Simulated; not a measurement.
In r²SCAN+D4 in a plane-wave PAW code, SiSe$_{2}$ in the orthorhombic phase (Ibam; Se on 8j, Si on 4a) relaxes to a = 5.987 Å, b = 9.746 Å, c = 5.848 Å. Se has 2 nearest neighbours from 2.28 Å (bent); Si has 4 nearest neighbours from 2.28 Å (tetrahedral). Against the elements it lies at -0.50 eV/atom, with no fitted shifts.

The Kohn–Sham gap is 2.10 eV (indirect). The screened hybrid HSE06 puts the gap at 2.69 eV. Electrons at the band edge weigh 0.47, 0.60, 2.1 mₑ (principal values). The hole mass is 1.1, 1.1, 2.5 mₑ (principal values).

Born charges are Se -1.15, Si +2.31 e. Without the LO–TO term the highest mode at Γ lies at 507 cm⁻¹.

Symmetry was held in the r²SCAN+D4 relaxation. The references are the lowest solids computed at this level, not always the standard phases. Spin–orbit coupling is left out wherever it is not named.

Potentials: the later of the program's two PAW sets.
